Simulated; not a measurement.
Starting cell, ZrSe2 (CdI2 type):

```yaml
crystal:
  lattice:
    - [3.73512, 0.00000, 0.00000]
    - [-1.86756, 3.23471, 0.00000]
    - [0.00000, 0.00000, 6.03104]
  atoms:
    - { symbol: Zr, position: [0.00000, 0.00000, 0.00000] }
    - { symbol: Se, position: [0.33333, 0.66667, 0.26509] }
    - { symbol: Se, position: [0.66667, 0.33333, 0.73491] }
```

In this cell atom 1 (Zr, nearest neighbour Se at 2.684 Å; its periodic images, 3.7 Å or more away, move with it) is moved by s along Cartesian [111], unit vector (0.577, 0.577, 0.577); all other atoms and the cell stay fixed.

Level of theory: PBE-D3(BJ) (plane waves to 420 eV, PAW, scalar-relativistic). k mesh 12×12×6 (Γ-centred), Fermi-Dirac smearing 0.05 eV. The energy includes the smearing's −TS. With partly filled bands, energies and forces of such displacements shift with the k mesh and the smearing. At this level the bands of ZrSe2 touch or barely overlap; measurements give the solid a gap. The PAW data are the program's earlier set. ZrSe2 is run without spin polarisation. ZrSe2 was relaxed with its symmetry unable to fall. The zero of ΔE is the undisplaced structure. The last digit holds for this mesh only.

| s (Å) | ΔE (meV/cell) |
|---|---|
| -0.540 | 1281.5 |
| -0.432 | withheld |
| -0.324 | 385.6 |
| -0.216 | 156.4 |
| -0.108 | 36.5 |
| 0.000 | 0.0 |
| 0.108 | 36.5 |
| 0.216 | 156.4 |
| 0.324 | 385.6 |
| 0.432 | withheld |
| 0.540 | 1281.5 |

Task: Fit an even polynomial form (powers 2, 4, 6) to the given rows and predict ΔE at s = 0.432.

Result: Least squares on the 9 given rows: ΔE = (3061)·s² + (6543)·s⁴ + (-6752)·s⁶, in meV/cell with s in Å; root-mean-square residual 0.04 meV/cell. At 0.432 the fit gives 755.3 meV/cell; the calculation gives 752.1 meV/cell, so the interpolation is off by 3.2 (+0.4 %). The quadratic term alone would give 571.3 meV/cell.

(A displaced cell: forces are minus the slopes of the energy, force constants its curvatures, and phonons follow from these.)
